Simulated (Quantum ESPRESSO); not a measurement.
**How field gradients follow strain in ZrZnF₆ (Fm-3m)**

```
CELL_PARAMETERS angstrom
      0.00000     4.02890     4.02890
      4.02890     0.00000     4.02890
      4.02890     4.02890     0.00000
ATOMIC_POSITIONS crystal
  Zr 0.00000 0.00000 0.00000
  Zn 0.50000 0.50000 0.50000
  F  0.75014 0.24986 0.24986
  F  0.24986 0.75014 0.75014
  F  0.24986 0.75014 0.24986
  F  0.75014 0.24986 0.75014
  F  0.24986 0.24986 0.75014
  F  0.75014 0.75014 0.24986
```
Geometry: a computed entry of the Materials Project; it was not checked against measured cells. It is ZrZnF6 in Fm-3m; whether this form has been observed was not checked. Stability against distortions was not tested. Forces on the atoms reach 0.13 eV/Å at this level. The run has no spin polarisation.

Isotropic strain: all lattice vectors are scaled together, so the volume changes by about three times as much; fractional positions kept.

Method: field gradients by the PAW reconstruction of the field gradient on a scalar-relativistic PBE ground state (a modified build of Quantum ESPRESSO, JTH datasets), 22.5 Ha, k-mesh 5×5×5 through Γ. Values are those of the named site's first atom. Cores are frozen. Against all-electron runs on small test molecules, this scheme's |Vzz| missed by +4 % on Zn, −6 to +4 % (−29 % in KF) on F. Zr had no test against all-electron runs. The structure is static (0 K, no zero-point motion).

Unchanged cell: Vzz F (a.u.) = 0.825.

**Question.** How do these values move along the path (lattice scale factor: 0.98, 1.02)?

**Answer.** 
| lattice scale factor | Vzz F (a.u.) |
|---|---|
| 0.98 | 0.731 |
| 1 | 0.825 |
| 1.02 | 0.912 |
